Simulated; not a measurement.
## CuI and its competing phases

Computed with DFT PBE, scalar-relativistic, plane waves, PAW. Settings: cutoff 420 eV, Γ-centred meshes spaced at most about 0.3 Å⁻¹ (2π included), Gaussian smearing. No spin polarisation.

The zero of energy is the elements' standard structures at the same level; no fitted shifts are applied.

All energies are static (0 K, no zero-point motion). Weakly bound directions are ill-defined at this level, which has no dispersion term (P-3m1), and this can change margins and order among such cells. These runs have no spin–orbit coupling, which can matter for I. No Hubbard U is applied to the 3d shell of Cu. The reference form of I is held partly by dispersion forces, which this level lacks.

The competitors are the elements and 4 reference phases of this chemical system (from databases or known types: Cu13I15, Cu16I19, CuI, CuI2), relaxed at the same level; other known phases may be missing.

The candidate was reached from: 4-connected net, two elements alternating.

```
CELL_PARAMETERS angstrom
7.51457 0.00000 0.00000
0.00000 7.51457 0.00000
0.00000 0.00000 7.51457
ATOMIC_POSITIONS crystal
Cu 0.75000 0.50000 0.00000
Cu 0.50000 0.00000 0.75000
Cu 0.00000 0.75000 0.50000
Cu 0.00000 0.25000 0.50000
Cu 0.25000 0.50000 0.00000
Cu 0.50000 0.00000 0.25000
I 0.50000 0.75000 0.00000
I 0.75000 0.00000 0.50000
I 0.00000 0.50000 0.75000
I 0.25000 0.00000 0.50000
I 0.00000 0.50000 0.25000
I 0.50000 0.25000 0.00000
```

Task: Where does it stand against these competitors?

Result: Not the lowest form: another structure of the same formula lies lower. Its formation energy is -0.062 eV/atom. The lowest competing phase at this composition is this:

```
phase      space group             source  share of atoms  ΔE_f (eV/atom)
  CuI  P-3m1 (No. 164)  Materials Project          1.0000          -0.150
```

The candidate lies 88 meV/atom above this phase. The candidate matches no cell in the subsets of the Crystallography Open Database and the Materials Project at hand. It is metastable at best. Whether it is a true minimum wasn't tested by phonons. The Crystallography Open Database lists this formula in another space group (No. 129, 156, 166, 186).
